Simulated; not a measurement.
BaS₂ (C2/c), relaxed with r²SCAN (plane waves, PAW): a = 9.353 Å, b = 4.785 Å, c = 9.073 Å, α = γ = 90.00°, β = 118.27°.

* **gap (eV)**: 1.95
* **ΔH_f (eV/atom)**: -1.67

Task: The same phase is relaxed and computed with PBE in the same code. What are the cell and these values now?

Result: a = 9.3114 Å, b = 4.8078 Å, c = 9.0929 Å, α = 90.00°, β = 117.97°, γ = 90.00°.

- gap (eV) = 1.55
- ΔH_f (eV/atom) = -1.46

Standing as an ambient phase not checked: BaS2, C2/c (Ba on 4e, S on 8f). All cells were relaxed under the symmetry of their starts (and spin orders); stability against distortions was not tested throughout. Scalar-relativistic: spin–orbit coupling is off unless named, which matters more the heavier the elements.

Potentials: the later of the program's two PAW sets.

The program is a plane-wave DFT code.

Formation energies count from the lowest solids of the elements computed at the same level, not from gases.
